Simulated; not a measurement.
AlGa$_{3}$N$_{4}$:
```cif
data_AlGa3N4
_chemical_formula_sum 'Ga3 N4 Al1'
_space_group_name_H-M_alt 'P3m1'
_space_group_IT_number 156
_space_group_name_Hall 'P 3 -2"'
_cell_length_a 3.19519
_cell_length_b 3.19519
_cell_length_c 10.38757
_cell_angle_alpha 90.000
_cell_angle_beta 90.000
_cell_angle_gamma 120.000
loop_
_atom_site_label
_atom_site_type_symbol
_atom_site_symmetry_multiplicity
_atom_site_Wyckoff_symbol
_atom_site_fract_x
_atom_site_fract_y
_atom_site_fract_z
_atom_site_occupancy
Ga1 Ga 1 c 0.66667 0.33333 0.00245 1
N1 N 1 c 0.66667 0.33333 0.19270 1
Ga2 Ga 1 a 0.00000 0.00000 0.25546 1
N2 N 1 a 0.00000 0.00000 0.44579 1
Ga3 Ga 1 c 0.66667 0.33333 0.50891 1
N3 N 1 c 0.66667 0.33333 0.69978 1
Al1 Al 1 a 0.00000 0.00000 0.75501 1
N4 N 1 a 0.00000 0.00000 0.93858 1
```

Relaxed at zero pressure with plane-wave PAW PBE.

Question: The volume is raised by 6 % and shape and atoms relax at that volume. What pressure results, and how do the axes share the change?

Answer: -9.1 GPa; a 1.9 %, b 1.9 %, c 2.0 %; the energy rises by 21 meV/atom.

Question: The gap sampled on the k-mesh is 2.14 eV before. And after?

Answer: 1.75 eV.

Question: Give the new structure.

Answer: 
Space group P3m1 (No. 156); a = b = 3.257 Å, c = 10.595 Å, α = β = 90.00°, γ = 120.00°

| atom | site | symmetry | x | y | z |
|---|---|---|---|---|---|
| Ga | 1c | 3m. | 0.6667 | 0.3333 | 0.0024 |
| N | 1c | 3m. | 0.6667 | 0.3333 | 0.1927 |
| Ga | 1a | 3m. | 0.0000 | 0.0000 | 0.2554 |
| N | 1a | 3m. | 0.0000 | 0.0000 | 0.4458 |
| Ga | 1c | 3m. | 0.6667 | 0.3333 | 0.5088 |
| N | 1c | 3m. | 0.6667 | 0.3333 | 0.6998 |
| Al | 1a | 3m. | 0.0000 | 0.0000 | 0.7552 |
| N | 1a | 3m. | 0.0000 | 0.0000 | 0.9385 |

The phase is kept; no other phase was compared at this pressure.

The start of the workflow was typed in or built on a structure type; neither database checked (COD, Materials Project) lists it. Its standing as an ambient phase is unchecked. The PBE relaxation kept the symmetry of its start; its stability against distortions is not shown here. Scalar-relativistic: spin–orbit coupling is off unless named, which matters more the heavier the elements.

Potentials: the earlier of the program's two PAW sets.
